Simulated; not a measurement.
TiSi:
```xyz
8
Lattice="6.4539 0.0000 0.0000 0.0000 3.6209 0.0000 0.0000 0.0000 4.9643" Properties=species:S:1:pos:R:3 pbc="T T T"
Ti     4.3631     0.9052     1.8402
Ti     2.0908     2.7157     3.1241
Ti     5.3177     2.7157     4.3223
Ti     1.1362     0.9052     0.6420
Si     3.5123     0.9052     4.2372
Si     2.9416     2.7157     0.7271
Si     6.1685     2.7157     1.7551
Si     0.2853     0.9052     3.2092
```

Relaxed with PBEsol.

Q: Decompose the optical modes at the zone centre into irreducible representations, and say which are infrared and Raman allowed.

A: Point group mmm: Γ_opt = 4Ag + 2Au + 2B1g + 3B1u + 4B2g + B2u + 2B3g + 3B3u. Infrared: B1u, B2u, B3u. Raman: Ag, B1g, B2g, B3g.

Q: Assign frequencies (DFPT, PBEsol (plane waves, PAW)).

A: B3u 170, Ag 187, B1g 201, B2g 214, Au 250, B3g 251, Ag 255, B1u 261, B2g 274, Au 302, B1u 337, B2g 342, B3u 347, Ag 355, B1u 380, B2u 381, B3u 402, Ag 417, B2g 419, B3g 441, B1g 463 cm⁻¹.

Subscripts of B labels follow the axes of the standard setting.

Space group Pnma. The workflow started from a Materials Project entry (that database holds measured and hypothetical structures alike); the Crystallography Open Database copy checked does not list it. COD files the formula under space group No. 25, so this cell is another polymorph or a model. Whether it is the stable phase at ambient conditions was not checked. Symmetry was held in the PBEsol relaxation; of distortions, only those at the zone centre were tested. No spin polarisation was allowed. As this level gives no gap, phonon frequencies hold no LO–TO term and depend on the k-mesh and smearing (Fermi–Dirac, 0.1 eV here).

Potentials: the later of the program's two PAW sets.
